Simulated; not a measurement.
InPt$_{3}$C:
```
InPt3C
1.0
    4.19745     0.00000     0.00000
    0.00000     4.19745     0.00000
    0.00000     0.00000     4.19745
In Pt C
1 3 1
Direct
  0.00000   0.00000   0.00000
  0.00000   0.50000   0.50000
  0.50000   0.00000   0.50000
  0.50000   0.50000   0.00000
  0.50000   0.50000   0.50000
```

Relaxed with PBEsol. Special points in fractions of this cell's reciprocal vectors: Γ (0.000, 0.000, 0.000); X (0.000, 0.500, 0.000); M (0.500, 0.500, 0.000); R (0.500, 0.500, 0.500).

Q: List the band energies nearest the Fermi level at these points for PBEsol with spin–orbit coupling (plane waves, PAW).

A: In eV from the Fermi level; about four levels below and three above (degenerate sets whole), none deeper than 8.9 eV; points with the same levels are listed once.

| k | below | above |
|---|---|---|
| Γ | -0.80 -0.80 -0.80 -0.80 | 0.80 0.80 1.59 1.59 1.59 1.59 |
| X | -0.51 -0.51 -0.26 -0.26 | 1.15 1.15 2.97 2.97 |
| M | -0.83 -0.83 -0.34 -0.34 | 0.92 0.92 2.09 2.09 |
| R | -1.16 -1.16 -1.16 -1.16 | 1.00 1.00 1.00 1.00 |

Space group Pm-3m (anti-perovskite). The start of the workflow was typed in or built on a structure type; neither database checked (COD, Materials Project) lists it. Its standing as an ambient phase is unchecked. Symmetry was held in the PBEsol relaxation. At this level the phase is dynamically unstable (imaginary phonons). The run is not spin-polarised. Its formation energy is positive at this level, so the cell is also unstable against decomposition into the elements.

Potentials: the earlier of the program's two PAW sets. The files were generated under PBE; for other functionals the program regenerates the frozen cores, and for LDA and PBEsol the local potential too.
